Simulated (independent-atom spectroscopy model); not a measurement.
Line intensities are computed for a thin foil, without absorption or detector efficiency. Only a fixed set of main lines is modelled (Kα, Kβ; from Sc Lℓ, Lη, Lα, Lβ1-4,6,15, Lγ1-3; from Gd Mα and Mβ, which are rough), and Siegbahn partners within 80 eV are merged at their weighted mean. Lines under 0.5 % are left out. Conditions: 200 keV beam, spectrum up to 10 keV.

Task: Which composition gives this spectrum?

```tsv
energy (keV)	relative intensity
1.645	36.4
1.699	10.8
1.979	100.0
2.052	38.7
6.960	0.91
7.893	20.1
8.041	3.0
8.905	1.6
9.023	8.6
9.163	2.1
9.167	62.7
9.346	3.5
9.650	0.63
```

In this model the signal per atom, relative to the largest, is 1.00 for the peak at 1.645, 0.916 for the peak at 1.979.

A. Hf₅Ir₃
B. HfIr
C. Hf₂Ir₃
D. HfIr₃

Result: D. Assignments: 1.645 Hf Mα1,2, 1.699 Hf Mβ, 1.979 Ir Mα1,2, 2.052 Ir Mβ, 6.960 Hf Lℓ, 7.893 Hf Lα1,2, 8.041 Ir Lℓ, 8.905 Hf Lβ4, 9.023 Hf Lβ1, 9.163 Hf Lβ3, 9.167 Ir Lα1,2, 9.346 Hf Lβ2,15, 9.650 Ir Lη. Intensity over signal per atom gives Hf 36.4/1.00 ≈ 36, Ir 100.0/0.916 ≈ 110, in the ratio 1 : 3.
